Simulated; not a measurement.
# TiCrSi4: computed properties

Level of theory: DFT PBE, scalar-relativistic, plane waves, PAW.

Plane waves to 420 eV, a k mesh through Γ of 10×10×10 on the computed 6-atom cell and Gaussian smearing (0.10 eV); collinear spin from starting moments 0.0 2.8 0.0 0.0 0.0 0.0 μB.

The structure is relaxed at this level of theory with its symmetry kept, and needn't be the ground state of this composition.

```
CELL_PARAMETERS angstrom
0.00000 3.44214 3.44214
3.44214 0.00000 3.44214
3.44214 3.44214 0.00000
ATOMIC_POSITIONS crystal
Ti 0.00000 0.00000 0.00000
Cr 0.75000 0.75000 0.75000
Si 0.37509 0.37509 0.87472
Si 0.37509 0.87472 0.37509
Si 0.87472 0.37509 0.37509
Si 0.37509 0.37509 0.37509
```

| Item | Value |
| --- | --- |
| Space group | F-43m (No. 216) |
| Volume per atom | 13.59 Å³ |
| Formation energy from the elements' standard states (uncorrected) | +0.162 eV/atom |
| Kohn–Sham band gap | none (metal) |
| Density of states at the Fermi level | 4.6 states/eV per cell |
| Orbital (Löwdin) character within 0.5 eV of the Fermi level | Cr 3d 38 %, Ti 3d 27 %, Si 3p 15 %, Si 3s 7 %, unprojected 8 % |
| Bader charge by site (e) | Ti (1 in the cell) 1.17, Cr (1 in the cell) 0.50, Si (4 in the cell) -0.42 |
| Total moment | 2.60 μB per cell |
| Moment by site (μB) | Ti1 -0.09, Cr2 2.50 |

Only this magnetic start was tried.

Another cell of TiCrSi4 relaxed alike, in P4/mmm, lies 0.37 eV/atom lower, so this cell isn't the stable form at this level.

The cell was found from a structure generator's guess, not taken from experiment. Löwdin shares on free-atom orbitals overweight diffuse shells.

Cost: 3 of the runs behind this (inputs of 6 atoms) took 2.1 to 3.3 min of wall time each, on one thread of Arm Neoverse V1. Launch command: `dft run input.yaml --threads 1 --pin off --max-ram 2560MiB --backend cpu --events-out ev --progress --plain --runs-dir out`. The hosts were shared with other jobs. The program was a development build.
